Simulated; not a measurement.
Values for one crystal, relaxed and computed with plane-wave PAW PBEsol; other levels are named.

```yaml
volume_per_atom: 10.51 Å³
band_gap: 1.02 eV (direct)
Hole effective mass with spin–orbit coupling, band 1 of 2 at the edge: 5.3 along [100], 1.2 along [110], 0.86 along [111] (mₑ)
Electron effective mass, band 2 of 2 at the edge: 0.29 along [100], 0.32 along [110], 0.35 along [111] (mₑ)
Hole effective mass, band 2 of 3 at the edge: 5.4 along [100], 0.61 along [110], 0.87 along [111] (mₑ)
Pressure derivative B′: 6.8
Formation energy from the elements (no fitted shifts): -1.71 eV/atom
```

Task: Pick the material that matches.
A. YN, P4/nmm (Y on 2c, N on 2a)
B. Hf3N4, I-43d (Hf on 12a, N on 16c)
C. Mg2NF, I4_1/amd (Mg on 8e, N on 4a, F on 4b)
D. Ge3N4, P6_3/m (Ge on 6h, N on 6h, N on 2c)

Result: B, Hf3N4, I-43d (Hf on 12a, N on 16c)

Symmetry was held in the PBEsol relaxation. The run is not spin-polarised. The references are the lowest solids computed at this level, not always the standard phases (solids in place of the gases). Scalar-relativistic: spin–orbit coupling is off unless named, which matters more the heavier the elements.

Potentials: the later of the program's two PAW sets.
